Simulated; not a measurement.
# BiSb3O2: balancing the decomposition

The calculation used DFT PBE, scalar-relativistic, plane waves, PAW. Settings: cutoff 420 eV, Γ-centred meshes spaced at most about 0.3 Å⁻¹, and about 0.25 Å⁻¹ or finer for metals (2π included), Gaussian smearing. No spin polarisation.

The zero of energy is the elements' standard structures at the same level (O₂ as a molecule); no fitted shifts are applied.

All energies are static (0 K, no zero-point motion). Weakly bound directions are ill-defined at this level, which has no dispersion term (Sb2O3 Pccn). These runs have no spin–orbit coupling, which can matter for Bi and Sb.

A trial structure of BiSb3O2 (reached from: NaSn2Pd3 type (P6mm), changed on relaxing; relaxed: space group P6/mmm (No. 191), a = 7.400 Å, c = 3.162 Å) has a formation energy of -0.342 eV/atom. At its composition the lowest mixture among the elements and 14 reference phases computed alike (known compounds that weren't computed, and may change it: SbO3) consists of these:

```
       phase             source  ΔE_f (eV/atom)
  Sb (solid)            element          -0.002
  BiSb (R3m)  Materials Project          -0.008
Sb2O3 (Pccn)  Materials Project          -1.283
```

The lowest database cell of Sb (-0.002) lies slightly below the reference, hence the non-zero entry.

Q: Write the balanced decomposition and find its energy per atom, per formula unit and per mole of formula units.

A: Balancing Bi, Sb and O gives 3 BiSb3O2 → 2 Sb + 3 BiSb + 2 Sb2O3. The left side holds 18 atoms, and the products take 2/18 (Sb), 6/18 (BiSb) and 10/18 (Sb2O3) of them. The mixture therefore lies at 2/18 × (-0.002) + 6/18 × (-0.008) + 10/18 × (-1.283) = -0.716 eV/atom. The reaction energy is -0.716 − (-0.342) = -0.374 eV/atom. Times 6 atoms that is -2.244 eV per BiSb3O2, and times 96.485 it is -217 kJ per mole of BiSb3O2. Decomposition is downhill, so the trial structure is unstable against this mixture.
